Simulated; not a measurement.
IrW:
```
CELL_PARAMETERS angstrom
      4.48022     0.00000     0.00000
      0.00000     2.78455     0.00000
      0.00000     0.00000     4.85669
ATOMIC_POSITIONS crystal
  Ir 0.25000 0.50000 0.32331
  Ir 0.75000 0.50000 0.67669
  W  0.25000 0.00000 0.82753
  W  0.75000 0.00000 0.17247
```

This is the PBE-relaxed structure.

All from the unnamed program at the PBE level (PAW), unless another level is named. Give the formation energy from the elements (no fitted shifts).

-0.30 eV/atom.

What about the density of states at the Fermi level?

0.64 states/eV per atom (mean over ±0.08 eV).

Space group Pmma. The first step of the workflow began from a Materials Project structure, measured or hypothetical; the Crystallography Open Database files this formula in space group No. 51, but the cells were not matched. Whether it is the stable phase at ambient conditions was not checked. The cell was relaxed with PBE under the symmetry of its start; its stability against distortions is not shown here. The run is not spin-polarised. The references are the lowest solids computed at this level, not always the standard phases. Scalar-relativistic: spin–orbit coupling is off unless named, which matters more the heavier the elements.

Potentials: the later of the program's two PAW sets.
